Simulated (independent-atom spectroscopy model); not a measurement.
Model calculation of the refractive index n = 1 − δ + i β from Henke atomic scattering factors, independent atoms; the tables cover 30 eV to 30 keV.

The intended calculation: Pr₃Si₂, density 5.851 g/cm³, photon energy 1486.7 eV.

Q: The run returned δ = 3.522e-01 and β = 1.833e-01. What was wrong with the input?

A: The density was typed in kg/m³, 1000 times too large, and δ and β scale with it. The sound input gives δ = 3.522e-04 and β = 1.833e-04. The typed input was:

```yaml
formula: Pr3Si2
density: 5851   # g/cm3
photon_energy: 1486.7   # eV
```
